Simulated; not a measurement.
With r²SCAN (plane waves, PAW), Cu$_{2}$SiSe$_{3}$ in the monoclinic phase (Cc; Pearson symbol mS24) relaxes to a = 6.676 Å, b = 11.728 Å, c = 6.681 Å, β = 108.5°. Si has 4 nearest neighbours from 2.26 Å (tetrahedral); Cu on 4a has 4 nearest neighbours from 2.38 Å (tetrahedral); Cu on 4a has 4 nearest neighbours from 2.39 Å (tetrahedral); Se on 4a has 4 nearest neighbours from 2.26 Å (tetrahedral). Its formation energy from the elements is -0.35 eV/atom, with no fitted shifts.

It is gapped at this level: 0.68 eV (direct). The valence maximum lies at Γ and the conduction minimum at Γ.

The workflow started from a Materials Project entry (that database holds measured and hypothetical structures alike); the Crystallography Open Database copy checked does not list it. With Si and Cu taken as one species the cell has the higher symmetry F-43m, so it may be an ordered model of a mixed-site phase. Its standing as an ambient phase is unchecked. The r²SCAN relaxation kept the symmetry of its start; its stability against distortions is not shown here. The run is not spin-polarised. The references are the lowest solids computed at this level, not always the standard phases. Scalar-relativistic: spin–orbit coupling is off unless named, which matters more the heavier the elements.

Potentials: the later of the program's two PAW sets.
